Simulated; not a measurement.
Property card for SrVHO2

SrVHO2:
```cif
data_H2O4Sr2V2
_chemical_formula_sum 'Sr2 V2 O4 H2'
_space_group_name_H-M_alt 'P 1'
_space_group_IT_number 1
_cell_length_a 5.37093
_cell_length_b 5.37093
_cell_length_c 5.37093
_cell_angle_alpha 117.683
_cell_angle_beta 117.683
_cell_angle_gamma 94.063
loop_
_space_group_symop_operation_xyz
  'x, y, z'
loop_
_atom_site_label
_atom_site_type_symbol
_atom_site_fract_x
_atom_site_fract_y
_atom_site_fract_z
_atom_site_occupancy
Sr1 Sr 0.75000 0.25000 0.50000 1
V1 V 0.00000 0.00000 0.00000 1
O1 O 0.25000 0.25000 0.50000 1
O2 O 0.25000 0.75000 0.00000 1
H1 H 0.25000 0.25000 0.00000 1
Sr2 Sr 0.25000 0.75000 0.50000 1
V2 V 0.50000 0.50000 0.00000 1
O3 O 0.75000 0.75000 0.50000 1
O4 O 0.75000 0.25000 0.00000 1
H2 H 0.75000 0.75000 0.00000 1
```
The run is spin-polarised; directions of the spins, atom by atom: 0 ↑ 0 0 0 0 ↓ 0 0 0.

Space group P4/mmm (No. 123); conventional cell a = 3.930 Å, b = 3.930 Å, c = 3.661 Å, α = 90.00°, β = 90.00°, γ = 90.00°.

Method: plane-wave PAW r²SCAN. Structure relaxed to zero pressure with the same functional. Other levels are named where they apply.

Cell and energy:

```json
{
  "volume_per_atom": "11.31 Å³",
  "density": "5.04 g/cm³",
  "Formation energy from the elements (no fitted shifts)": "-2.27 eV/atom"
}
```

Electronic structure:

```json
{
  "band_gap": "0.32 eV (indirect)",
  "valence_band_maximum": "on the Γ–X line, 45 % of the way from Γ",
  "conduction_band_minimum": "at Γ",
  "smallest_direct_gap_on_the_standard_path": "0.53 eV",
  "electron_effective_mass": "0.50, 0.50, 6.6 mₑ (principal values)"
}
```

Magnetism:

```json
{
  "magnetic_order": "antiferromagnetic",
  "net_moment": "0.00 μB per atom"
}
```

Mechanics:

```json
{
 "Bulk modulus (Birch–Murnaghan fit)": "135 GPa",
 "Pressure derivative B′": "4.3"
}
```

Charges:

```json
{
 "bader_charges": "Sr +1.58, V +1.75, O -1.37, H -0.61 e"
}
```

The start of the workflow was typed in or built on a structure type; neither database checked (COD, Materials Project) lists it. Whether it is the stable phase at ambient conditions was not checked. The r²SCAN relaxation kept the symmetry of its start, as lowered by the spin order; its stability against distortions is not shown here. The final state is antiferromagnetic, chosen from 4 collinear starts compared on coarse meshes (ties went to the first, and starts can fall back to one state), not a proven ground state. Other orbital occupations within this spin state were not tried. No Hubbard U is applied. Point labels and valley counts follow the cell and symmetry of the run, lower than the named group. The references are the lowest solids computed at this level, not always the standard phases (solids in place of the gases). Scalar-relativistic: spin–orbit coupling is off unless named, which matters more the heavier the elements.

Potentials: the earlier of the program's two PAW sets. The files were generated under PBE; for other functionals the program regenerates the frozen cores, and for LDA and PBEsol the local potential too.
